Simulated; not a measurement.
ZnS (zinc blende, F-43m) at seven volumes, plane-wave PAW r²SCAN, scaled uniformly. One row is withheld.

| V (Å³/atom) | P (GPa) | gap on the k-mesh (eV) |
|---|---|---|
| 17.803 | 9.11 | 3.15 |
| 18.389 | ? | ? |
| 18.976 | 2.56 | 2.84 |
| 19.563 | 0.00 | 2.70 |
| 20.150 | -2.18 | 2.57 |
| 20.737 | -4.03 | 2.44 |
| 21.324 | -5.62 | 2.31 |

Q: Fit the shown pressures and predict the withheld one.

A: P = (3/2)B₀(x^(7/2) − x^(5/2))[1 + (3/4)(B′ − 4)(x − 1)] with x = (V₀/V)^(2/3). Least squares on the six rows gives V₀ = 19.563 Å³/atom, B₀ = 78.6 GPa, B′ = 4.36. At V = 18.389, x = 1.0421 and P = 5.57 GPa. The run itself gave 5.57 GPa.

Q: Do the same for the gap.

A: A parabola in y = ln(V/V₀) gives E_g = 2.70 + (-4.6)y + (1)y² eV; at y = -0.0619 that is 2.99 eV. The run gave 2.99 eV.

The r²SCAN relaxation kept the symmetry of its start.

Potentials: the later of the program's two PAW sets.
